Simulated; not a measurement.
Phonons of a relaxed structure of Pt by density-functional perturbation theory (low response-accuracy setting, no LO–TO term) at Γ and zone-boundary points with q components 0 or ½ of the primitive reciprocal vectors. These are r2SCAN (plane waves to 500 eV, PAW, scalar-relativistic) values and carry that method's errors. Γ-centred k-mesh 20×20×20, Fermi–Dirac smearing 0.05 eV. The values are rounded to 5 cm⁻¹; in metals and narrow-gap cells they move by 10 % and more with mesh and smearing.

```
Pt
1.0
    0.00000     1.97013     1.97013
    1.97013     0.00000     1.97013
    1.97013     1.97013     0.00000
Pt
1
Cartesian
  0.00000   0.00000   0.00000
```

Space group Fm-3m (No. 225), fcc (Cu type).

### Question
Are there soft modes? Where, and how strong?

### Answer
No instability shows at these points (nothing beyond 15i cm⁻¹, the threshold used here). Other wavevectors were not sampled, so this does not prove stability.

### Question
Give the phonon wavenumbers.

### Answer
| q | wavenumbers (cm⁻¹; i marks imaginary) |
|---|---|
| Γ | 0 (×3) |
| L (½, 0, 0) | 95 (×2), 190 |
| X (½, ½, 0) | 125 (×2), 190 |

The run was not spin-polarised, so magnetism was not tested.
